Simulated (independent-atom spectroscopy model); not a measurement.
Model calculation of the refractive index n = 1 − δ + i β from Henke atomic scattering factors, independent atoms; the tables cover 30 eV to 30 keV.

The intended calculation: Nb₃Al₂Mo₃, density 7.788 g/cm³, photon energy 4510.8 eV.

Task: This was typed. What does the program do?

```yaml
formula: Nb3Al2Mo3
density: 0.7788   # g/cm3
photon_energy: 4510.8   # eV
```

Result: It runs and returns δ = 7.036e-06, β = 1.112e-06. The density was typed ten times too small, and δ and β scale with it. The sound input gives δ = 7.036e-05 and β = 1.112e-05.
